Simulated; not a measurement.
According to PBEsol (plane waves, PAW), NaNbO3 in the orthorhombic phase (Pnma; Na on 4c, Nb on 4a, O on 4c, O on 8d) relaxes to a = 5.523 Å, b = 7.775 Å, c = 5.460 Å. Nb has 6 nearest neighbours from 1.98 Å (octahedral). Against the elements it lies at -2.52 eV/atom, with no fitted shifts.

It is gapped at this level: 2.05 eV (smallest direct gap 2.05 eV). The screened hybrid HSE06 puts the gap at 3.40 eV. The electron mass is 0.31, 0.49, 0.62 mₑ (principal values). The hole mass is 3.2, 4.2, 7.1 mₑ (principal values).

The bulk modulus is 121 GPa. The elastic constants imply a Debye temperature near 628 K.

Symmetry was held in the PBEsol relaxation. No spin polarisation was allowed. The references are the lowest solids computed at this level, not always the standard phases (solids in place of the gases). Spin–orbit coupling is left out wherever it is not named.

Potentials: the later of the program's two PAW sets.
